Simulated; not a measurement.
BaTiO3 in space group P4mm (No. 99; Ba on 1b, Ti on 1a, O on 2c, O on 1a), PBEsol in a plane-wave PAW code. The conduction-band minimum lies at Γ, with 1 equivalent valley. Second derivatives d²E/dk² of the lowest band at one valley (eV·Å²), along Cartesian directions:

| direction | d²E/dk² |
|---|---|
| [100] | 18.85 |
| [010] | 18.85 |
| [001] | 1.010 |
| [110] | 18.84 |
| [101] | 9.931 |
| [011] | 9.931 |

Find the principal effective masses, the density-of-states mass and the conductivity mass.

Off-diagonal terms follow from H_xy = H[110] − (H_xx + H_yy)/2, and m*/mₑ = 7.620 eV·Å² over each eigenvalue: 0.40, 0.40, 7.5. One valley's DOS mass (m₁m₂m₃)^(1/3) = 1.1, conductivity mass 3/(Σ 1/mᵢ) = 0.59 mₑ.

What effective density of states Nc follows at 300 K for parabolic valleys?

Nc = 2.509e19 × 1 × (1.1)^(3/2) ≈ 2.9e19 cm⁻³.

Symmetry was held in the PBEsol relaxation. No spin polarisation was allowed. Scalar-relativistic: spin–orbit coupling is off unless named, which matters more the heavier the elements.

Potentials: the earlier of the program's two PAW sets. The files were generated under PBE; for other functionals the program regenerates the frozen cores, and for LDA and PBEsol the local potential too.

Edges and masses are those of Kohn–Sham bands, whose gap is no quasiparticle gap.
